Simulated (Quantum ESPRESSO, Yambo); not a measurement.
A free-standing MoSe2 monolayer (symmetry P-6m2, slab cell 16.3 Å high). The layer was cut from Materials Project entry mp-1634 and relaxed with PBE+D3(BJ) in a cell 16.3 Å high, with the Coulomb interaction truncated along z. Chain: norm-conserving PBE (stringent potentials; Quantum ESPRESSO, 104 Ry, without SOC); G0W0 in Yambo (6×6×1 Γ-centred k mesh, bands 20 to 122 and a 6 Ry block in the screening, 122 bands in G with the Bruneval-Gonze terminator, plasmon pole fitted at 27.2 eV, slab-truncated Coulomb interaction, stochastic integration of W near q = 0); BSE (18×18×1 mesh, 6 valence and 5 conduction bands, static screening with 60 bands and a 3 Ry block, scissor 0.70 eV, Tamm-Dancoff, stochastic integration of W near q = 0).

```json
{
  "PBE gap (dense path)": "1.55 eV",
  "PBE gap K → K on the GW mesh": "1.55 eV",
  "PBE smallest direct gap on the GW mesh, at K": "1.55 eV",
  "G0W0 direct gap at that point": "2.25 eV",
  "G0W0 correction to the gap K → K": "0.70 eV",
  "lowest_exciton": "no binding energy given (see below)",
  "RPA in-plane polarisability along x": "7.91 Å (24×24×1 mesh, PBE bands)"
}
```

Rough cost of the Yambo steps against G0W0 for 6 states: BSE within a factor of two, one RPA spectrum about 1/4.

Convergence of the G0W0 settings was not tested. The BSE states are vertical excitations (zero momentum). Convergence of the RPA response with its 24×24×1 mesh was not tested. The lowest state covers only about 5 of the 324 k points, and no second mesh confirms it, so this run can't vouch for its energy or binding.

Spin-orbit splittings are left out.
